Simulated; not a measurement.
# BiSbPd2: distorted cells

Computed with DFT PBEsol, scalar-relativistic, plane waves, PAW.

Plane waves to 420 eV, a k mesh through Γ of 12×12×8 on the computed 4-atom cell and Gaussian smearing (0.10 eV); no spin polarisation.

Reference cell:

```
Sb Bi Pd
1.0
     4.19009    0.00000    0.00000
    -2.09504    3.62872    0.00000
     0.00000    0.00000    5.69250
Sb Bi Pd
1 1 2
Cartesian
  2.0950 1.2096 0.0000
  0.0000 0.0000 2.8463
  0.0000 2.4191 4.3065
  0.0000 2.4191 1.3861
```

Each variant moves atoms of this cell by the vectors given, if any (Å), and then applies a symmetric strain (tensor components, Cartesian axes). The reference cell isn't relaxed at this level. Energies are per atom at zero smearing, counted from the lowest variant. Pressure is positive in compression.

1. strain (xx yy zz yz xz xy, %) -3.61 -3.61 -0.61 0.00 0.00 0.00; moves: Pd3 (0.000, 0.000, 0.085); Pd4 (0.000, 0.000, -0.085)
2. strain (xx yy zz yz xz xy, %) -2.00 -2.00 7.00 0.00 0.00 0.00; moves: Pd3 (0.000, 0.000, -0.141); Pd4 (0.000, 0.000, 0.141)
3. strain (xx yy zz yz xz xy, %) -0.87 -0.87 8.13 0.00 0.00 0.00; moves: Pd3 (0.000, 0.000, 0.212); Pd4 (0.000, 0.000, -0.212)
4. strain (xx yy zz yz xz xy, %) -1.65 -1.65 7.35 0.00 0.00 0.00; moves: Pd3 (0.000, 0.000, 0.141); Pd4 (0.000, 0.000, -0.141)
5. strain (xx yy zz yz xz xy, %) 5.56 5.56 -3.44 0.00 0.00 0.00; moves: Pd3 (0.000, 0.000, 0.212); Pd4 (0.000, 0.000, -0.212)
6. strain (xx yy zz yz xz xy, %) -1.96 -1.96 -7.96 0.00 0.00 0.00; moves: Pd3 (0.000, 0.000, -0.141); Pd4 (0.000, 0.000, 0.141)
7. strain (xx yy zz yz xz xy, %) -2.63 -2.63 6.37 0.00 0.00 0.00; moves: Pd3 (0.000, 0.000, 0.212); Pd4 (0.000, 0.000, -0.212)
8. strain (xx yy zz yz xz xy, %) -0.14 -0.14 -9.14 0.00 0.00 0.00; moves: Sb1 (0.000, 0.000, -0.191); Bi2 (0.000, 0.000, -0.025); Pd3 (0.000, 0.000, -0.013); Pd4 (0.000, 0.000, 0.229)
9. strain (xx yy zz yz xz xy, %) -1.95 -2.65 3.70 0.00 0.00 0.61; moves: Sb1 (-0.149, -0.086, 0.000); Bi2 (0.032, 0.019, 0.000); Pd3 (0.058, 0.034, 0.009); Pd4 (0.058, 0.034, -0.009)
10. strain (xx yy zz yz xz xy, %) -1.02 -1.02 7.98 0.00 0.00 0.00; moves: Pd3 (0.000, 0.000, -0.141); Pd4 (0.000, 0.000, 0.141)
11. strain (xx yy zz yz xz xy, %) -6.79 -6.79 2.21 0.00 0.00 0.00; moves: Pd3 (0.000, 0.000, -0.042); Pd4 (0.000, 0.000, 0.042)

```tsv
result	ΔE (meV/atom)	P (GPa)	largest force (eV/Å)
A	0.0	0.03	1.09
B	75.0	1.16	2.57
C	48.4	-3.35	1.27
D	6.3	8.57	1.41
E	86.9	-3.95	1.99
F	156.5	17.52	3.86
G	68.3	14.17	0.85
H	145.2	14.30	3.81
I	18.4	-4.07	0.98
J	274.4	-1.70	5.59
K	67.1	-5.82	1.12
```

Task: Which variant gave which result?

Result: A is 9, B is 7, C is 2, D is 1, E is 3, F is 6, G is 11, H is 8, I is 4, J is 5, K is 10.

Spin–orbit coupling is left out, which can shift energies with elements as heavy as these.

Run times: 11 timed runs behind this (PBEsol single point; inputs of 4 atoms) needed 11 to 31 s of wall time each (median 13 s), on one thread (processor not recorded). The program was a development build.
